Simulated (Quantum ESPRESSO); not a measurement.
Field gradients of H₄IN from a PBE PAW density (pw.x of a modified build of Quantum ESPRESSO, JTH datasets) with the all-electron reconstruction of Petrilli and co-workers. The input of pw.x:

```
&CONTROL
  calculation = 'scf'
  prefix = 'x'
  pseudo_dir = './pseudo'
  outdir = './out'
  tprnfor = .true.
/
&SYSTEM
  ibrav = 0
  nat = 6
  ntyp = 3
  ecutwfc = 60
  ecutrho = 240
  occupations = 'fixed'
  nbnd = 12
/
&ELECTRONS
  conv_thr = 1e-11
/
ATOMIC_SPECIES
H 1.008 H.GGA_PBE-JTH.UPF
I 126.904 I.GGA_PBE-JTH.UPF
N 14.007 N.GGA_PBE-JTH.UPF
CELL_PARAMETERS angstrom
   -2.641535000000     3.623800000000     2.519640000000
    2.641535000000    -3.623800000000     2.519640000000
    2.641535000000     3.623800000000    -2.519640000000
ATOMIC_POSITIONS crystal
H      0.870270000000     0.029000000000     0.158730000000
H      0.870270000000     0.711540000000     0.841270000000
H      0.221770000000     0.104870000000     0.116900000000
H      0.987970000000     0.104870000000     0.883100000000
I      0.510040000000     0.010040000000     0.500000000000
N      0.990680000000     0.990680000000     0.000000000000
K_POINTS automatic
6 6 6 0 0 0
```
Geometry: a computed entry of the Materials Project; it was not checked against measured cells. It is H4IN in Imm2; whether this form has been observed was not checked. Stability against distortions was not tested. Forces on the atoms reach 0.28 eV/Å at this level.

Vzz is the sum of three terms, each taken along its main axis: the smooth valence density, the ions (nucleus and frozen core) with the augmentation charges of all other spheres, and the all-electron minus smooth density in the atom's own sphere. The split hangs on the datasets.  Cores are frozen. Against all-electron runs on small test molecules, this scheme's |Vzz| missed by −3 to +1 % on H, under 1 % on N. I had no test against all-electron runs. Spin–orbit coupling is left out, a limit on I. Where η passes 0.9 the sign of Vzz means little.

| site | smooth valence density | ions and other spheres | own sphere | Vzz (a.u.) |
|---|---|---|---|---|
| H1 (atoms 1, 2) | -1.168 | 1.460 | … | … |
| H2 (atoms 3, 4) | -1.084 | 1.414 | … | … |
| I (atom 5) | 0.004 | -0.003 | … | … |

Q: What belongs in the gaps?

A: 
- H1 (atoms 1, 2), own sphere: -0.004
- H1 (atoms 1, 2), Vzz (a.u.): 0.288
- H2 (atoms 3, 4), own sphere: -0.004
- H2 (atoms 3, 4), Vzz (a.u.): 0.327
- I (atom 5), own sphere: 0.081
- I (atom 5), Vzz (a.u.): 0.082
